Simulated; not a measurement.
**From formation energies to a reaction energy: MnInCu4**

These are results of an electronic-structure code, DFT PBE, scalar-relativistic, plane waves, PAW, not measurements. All cells share a 420 eV cutoff and Γ-centred k meshes spaced at most about 0.3 Å⁻¹ (about 0.25 or finer for metals, 2π included). Spin is collinear in cells that carry moments; the others ran without spin or lost their moments.

Formation energies are uncorrected and refer to the elements' standard structures at the same level.

These are static total energies at zero pressure. Another magnetic order may lie lower.

A trial structure of MnInCu4 (reached from: random cell; relaxed: space group P4/m (No. 83), a = 6.011 Å, c = 2.863 Å) has a formation energy of 0.503 eV/atom. At its composition the lowest mixture among the elements and 12 reference phases computed alike (known compounds that weren't computed, and may change it: In4Cu9) consists of these:

```csv
phase,source,ΔE_f (eV/atom)
Mn (solid),element,0.000
Cu (solid),element,0.000
In3Cu7 (P-1),Materials Project,-0.010
```

Problem. Write the balanced decomposition and find its energy per atom, per formula unit and per mole of formula units.

Solution. Balancing Mn, In and Cu gives 3 MnInCu4 → 3 Mn + 5 Cu + In3Cu7. The left side holds 18 atoms, and the products take 3/18 (Mn), 5/18 (Cu) and 10/18 (In3Cu7) of them. The mixture therefore lies at 3/18 × (0.000) + 5/18 × (0.000) + 10/18 × (-0.010) = -0.006 eV/atom. The reaction energy is -0.006 − (0.503) = -0.509 eV/atom. Times 6 atoms that is -3.054 eV per MnInCu4, and times 96.485 it is -295 kJ per mole of MnInCu4. Decomposition is downhill, so the trial structure is unstable against this mixture.
